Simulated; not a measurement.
**Ru at a changed volume — electric field gradients**

The cell is a COD entry, relaxed with PBE at fixed cell and then changed (volume scaled by 0.94, ions relaxed).

```xyz
2
Lattice="2.6506 0.0000 0.0000 -1.3253 2.2955 0.0000 0.0000 0.0000 4.1945" Properties=species:S:1:pos:R:3 pbc="T T T"
Ru    0.0000    1.5303    1.0486
Ru    1.3253    0.7652    3.1459
```

Atom numbers follow the list; atoms alike are taken as one site, whose name carries the number of the first.

The numbers come from a DFT calculation (PBE, plane waves and PAW, scalar-relativistic, 420 eV cutoff, Γ-centred 20×20×11 k-points, Fermi–Dirac smearing 0.05 eV).

V_zz is the principal component of the electric field gradient with the largest magnitude, η = (V_xx − V_yy)/V_zz and C_Q = eQV_zz/h.

101Ru: I = 5/2, Q = 457.0 mb. Q values from Pyykkö, Mol. Phys. 116, 1328 (2018).

```csv
site,atoms (order as listed),first shell,V_zz (10²¹ V/m²),η,C_Q (MHz)
Ru,"1, 2",12 Ru at 2.60–2.65 Å,-1.34,0.00,-14.8
```

An axis of threefold or higher order runs through Ru, so V_zz lies along it and η is zero.

The run finds no gap above 0.1 eV (a metal, or nearly one), so the gradients can move by 10 % or more with the k-mesh. Without spin–orbit coupling (the program notes it for Ru) the gradients can shift by some per cent, and by up to a factor of two, as the program warns. With these PAW files V_zz is typically within 2 to 3 % of all-electron values, but misses above 10 % occur on Ru. At this changed cell the PBE pressure is 28 GPa.

The run behind this (2 atoms in its input) took 4.7 s of wall time on one thread of Intel Xeon 6975P-C (Granite Rapids), with a peak memory of 0.5 GiB. Command: `dft run input.yaml --threads 1 --pin off --max-ram 3072MiB --backend cpu --events-out ev --progress --plain --runs-dir out`. The host was shared, so the time is rough. The program was a development build.
